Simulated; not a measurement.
Simulated powder pattern, Cu Kα, λ = 1.54184 Å (kinematic, ideal powder, no thermal factors, no anomalous dispersion; the 30 strongest lines at most, above 1 %, up to 2θ = 90°):

```
2θ (°)  I/Imax (%)
------  ----------
17.60          4.4
32.67           48
32.81          100
35.63           88
37.31           23
37.37           21
37.45           39
37.49           45
49.06          5.2
49.16           12
49.18           24
49.23           11
58.39           60
58.67           30
65.06           14
65.18           22
65.18           11
65.24           28
68.45          4.5
68.79          8.4
70.25           20
70.37           20
70.56           20
71.27          2.8
71.35          3.5
71.62          7.3
71.66          6.5
79.55          2.7
79.98          4.9
84.69          3.9
```

The pattern belongs to a structure relaxed with the unnamed program at the r²SCAN level (PAW).

Q: Which compound is it?
A) V2SiN, Cmcm (V on 8f, Si on 4c, N on 4a)
B) Hf2SiN, P6_3/mmc (Si on 2d, Hf on 4f, N on 2a)
C) MgAl3N3O, Pm (Pearson symbol mP8)
D) GaN, rock salt

A: C, MgAl3N3O, Pm (Pearson symbol mP8)

Q: Give the lattice parameters.

A: a = 5.040 Å, b = 3.147 Å, c = 5.482 Å, β = 90.1°.

The start of the workflow was typed in or built on a structure type; neither database checked (COD, Materials Project) lists it. Its standing as an ambient phase is unchecked. The cell was relaxed with r²SCAN under the symmetry of its start; whether a distortion lowers the energy is not shown.

Potentials: the earlier of the program's two PAW sets.
